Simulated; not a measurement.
Ba₆LiNb₂IrCl₂O₁₂: field gradients at two levels of theory

Cell: a computed structure from the Materials Project (it need not be an observed phase), taken as it stands.

```
Ba Li Nb Ir Cl O
1.0
     6.00184    0.00000    0.00000
    -2.99626    5.23695    0.00000
    -0.00412   -1.30184   15.35158
Ba Li Nb Ir Cl O
6 1 2 1 2 12
Direct
  0.68946 0.37986 0.63323
  0.65223 0.30562 0.21797
  0.33161 0.66440 0.36320
  0.30348 0.60796 0.09400
  0.62151 0.24400 0.96552
  0.37124 0.74241 0.77693
  0.79457 0.58793 0.82647
  0.97635 0.95350 0.18405
  0.05029 0.10105 0.81610
  0.98041 0.96086 0.99875
  0.34241 0.68562 0.57355
  0.66358 0.32831 0.42518
  0.81027 0.09333 0.09328
  0.65455 0.79241 0.24227
  0.89700 0.29274 0.77323
  0.13050 0.78554 0.24203
  0.14622 0.28630 0.24697
  0.14475 0.85960 0.89484
  0.89937 0.80064 0.73015
  0.71539 0.86105 0.89479
  0.14895 0.29606 0.93653
  0.28251 0.08997 0.09323
  0.39492 0.29094 0.77291
  0.82134 0.64615 0.07981
```

Atom numbers follow the list; atoms alike are taken as one site, whose name carries the number of the first.

First run. Method: Kohn–Sham DFT, PBE, plane waves and PAW, scalar-relativistic, 420 eV cutoff, Γ-centred 5×5×2 k-points, Fermi–Dirac smearing 0.02 eV.

```tsv
site	atom	V_zz (10²¹ V/m²)	η
Ba1	1	-15.42	0.26
Ba2	2	5.47	0.24
Ba3	3	-16.29	0.08
Ba4	4	-6.73	0.96
Ba5	5	14.36	0.30
Ba6	6	8.92	0.26
Nb8	8	2.75	0.69
Nb9	9	-5.63	0.32
Ir	10	8.12	0.18
Cl11	11	0.69	0.32
Cl12	12	0.76	0.87
O19	19	-2.32	0.32
O20	20	7.30	0.37
O23	23	1.45	0.74
```

Second run. The same atoms and settings, except that the functional is r2SCAN and the cutoff is 500 eV.

Task: Given the first result, estimate the second.

Result: 

```tsv
site	atom	V_zz	η	change of V_zz
Ba1	1	-16.15	0.26	-0.73
Ba2	2	5.68	0.33	+0.21
Ba3	3	-16.99	0.09	-0.70
Ba4	4	-7.12	0.97	-0.39
Ba5	5	14.74	0.31	+0.38
Ba6	6	9.66	0.19	+0.74
Nb8	8	2.79	0.70	+0.04
Nb9	9	-5.95	0.29	-0.32
Ir	10	5.81	0.22	-2.31
Cl11	11	0.96	0.91	+0.27
Cl12	12	-0.41	0.47	–
O19	19	-2.32	0.25	0.00
O20	20	7.13	0.44	-0.17
O23	23	1.38	0.65	-0.07
```

The largest change of V_zz along a kept axis is on Ir, from 8.12 to 5.81. In per cent, |V_zz| changes by +3 to +8 on Ba, +1 to +6 on Nb, -28 on Ir, +40 on Cl, -5 to 0 on O (all sites that start above 0.5, bar those whose gradient vanishes or changes sign or whose main axis turns by over 40°). Where |V_zz| stays above 0.1 and the axes keep their order, η moves most on Cl11, from 0.32 to 0.91. On Cl12 the largest principal value lies along another axis in the second run, so the two V_zz can't be compared directly. The table leaves out 10 of the 24 sites, with |V_zz| up to 8.00; their tensors move by 0.39 at most along any direction. The statements above cover all sites.

Spin–orbit coupling is left out, which by the program's warning shifts gradients at and beside heavy atoms such as Ir by some per cent, and by up to a factor of two. With these PAW files V_zz is typically within 2 to 3 % of all-electron values, but misses above 10 % occur on Li.
For the first run: The largest force is 0.5 eV/Å, so the atoms aren't at the calculated equilibrium and relaxing them would move these values.
For the second run: The largest force is 0.8 eV/Å, so the atoms aren't at the calculated equilibrium and relaxing them would move these values.

Run times: of two timed runs behind this (inputs of 24 atoms), the shorter took 7.8 min of wall time and the longer 11 min, on 2 threads of Intel Xeon at 2.5 GHz (Skylake/Cascade Lake). Launch command: `dft run input.yaml --threads 2 --pin off --max-ram 5120MiB --backend cpu --events-out ev --progress --plain --runs-dir out`. The hosts were shared with other jobs. The program was a development build.
